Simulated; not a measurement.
Candidates compared on computed values. An acoustic mirror alternates quarter-wave layers of high and low impedance; the larger the ratio, the fewer layers.

The reference row is bcc Mo. Each row is paired with the reference. Frequency 5 GHz, 4 pairs, polycrystalline averages.

Methods, by column: density: PBEsol, relaxed cell; longitudinal speed: PBEsol, elastic tensor, Hill average.

Runs started from generated or typed cells of the structure named: bcc Mo; V2AlC; TaC. Not checked to be the ambient phase: Be2B (Fm-3m, cF12); ScRh3B (cubic perovskite); PtB (NiAs type). No claim is made that these are known or stable phases: GaAl3N4 (P-43m, cP8). Run without spin polarisation: V2AlC. Spin–orbit coupling is left out unless named.

Model: Z = ρ v_l; layer = v_l/4f; ratio = larger Z over smaller Z; isolation ≈ 20 × 4 × log₁₀(ratio), up to a constant set by the substrate.

| crystal | density (g/cm³) | v_l (km/s) | impedance (MRayl) | quarter wave (nm) | impedance ratio | isolation (dB) |
|---|---|---|---|---|---|---|
| Be2B (Fm-3m, cF12) | 2.03 | 12.20 | 24.77 | 610 | 2.759 | 35 |
| GaAl3N4 (P-43m, cP8) | 4.01 | 9.35 | 37.49 | 468 | 1.823 | 21 |
| bcc Mo, reference | 10.40 | 6.57 | 68.33 | 329 | 1.000 | 0 |
| LaB6 (Pm-3m) | 4.80 | 8.64 | (withheld) | (withheld) | (withheld) | (withheld) |
| ScRh3B (cubic perovskite) | 8.97 | 6.36 | 57.05 | 318 | 1.198 | 6 |
| ZrB2 (P6/mmm) | 6.20 | 9.63 | (withheld) | (withheld) | (withheld) | (withheld) |
| V2AlC (P6₃/mmc) | 5.01 | 8.60 | 43.09 | 430 | 1.586 | 16 |
| TaC (rock salt) | 14.65 | 6.68 | 97.86 | 334 | 1.432 | 12 |
| HfB2 (P6/mmm) | 11.38 | 7.27 | 82.73 | 364 | 1.211 | 7 |
| PtB (NiAs type) | 15.76 | 4.75 | 74.86 | 238 | 1.096 | 3 |

Problem. What belongs in the gaps?

Solution. 
- ZrB2: Z = 6.20 × 9.63 = 59.71 MRayl; quarter wave: 9.63 km/s/(4 × 5 GHz) = 482 nm; impedance ratio: larger of 59.71/68.33 and its inverse = 1.144; isolation: 20 × 4 × log₁₀(1.144) = 5 dB.
- LaB6: Z = 4.80 × 8.64 = 41.47 MRayl; quarter wave: 8.64 km/s/(4 × 5 GHz) = 432 nm; impedance ratio: larger of 41.47/68.33 and its inverse = 1.648; isolation: 20 × 4 × log₁₀(1.648) = 17 dB.

By impedance ratio (highest first): Be2B (Fm-3m, cF12) (2.759 ± 0.087), GaAl3N4 (P-43m, cP8) (1.823 ± 0.058), LaB6 (1.648 ± 0.052) ≈ V2AlC (1.586 ± 0.050), TaC (1.432 ± 0.045), HfB2 (1.211 ± 0.038) ≈ ScRh3B (cubic perovskite) (1.198 ± 0.038), ZrB2 (1.144 ± 0.036) ≈ PtB (NiAs type) (1.096 ± 0.035). The ± follows from allowances picked for this note (density 1 %, longitudinal speed 3 %), carried to first order and added in quadrature, each row's own inputs moving alone; ≈ joins neighbours closer than their two ± added in quadrature. At the edge of that rule, so that a last digit could turn the call: ScRh3B (cubic perovskite) and ZrB2; PtB (NiAs type) and ZrB2.

Sputtered films are textured or amorphous and softer than these crystals; shear waves need a mirror of their own. Where several phases of a formula are at hand, those over 0.1 eV/atom above the lowest were not drawn (by r²SCAN where it compared them, else by the largest value; a layered or molecular lowest phase counts only with a dispersion term); other phases could lie lower still. Rows are a sample by related chemistry or structure, familiar materials first, kept where one row at least reaches a ratio of 2.5. Limits of the draw: impedance over 8 MRayl; for moduli and speeds, an anisotropy index under 2.5, no layered crystals; no unfamiliar magnets, and cubic perovskites only if shown or known to be stable. As a rule kept out of such tables: 4f compounds, open-shell compounds run without a Hubbard term, cells found unstable in the tests at hand, cells close to a higher symmetry, and runs set to a pressure or over 12 % in volume from the crystal's fullest run.
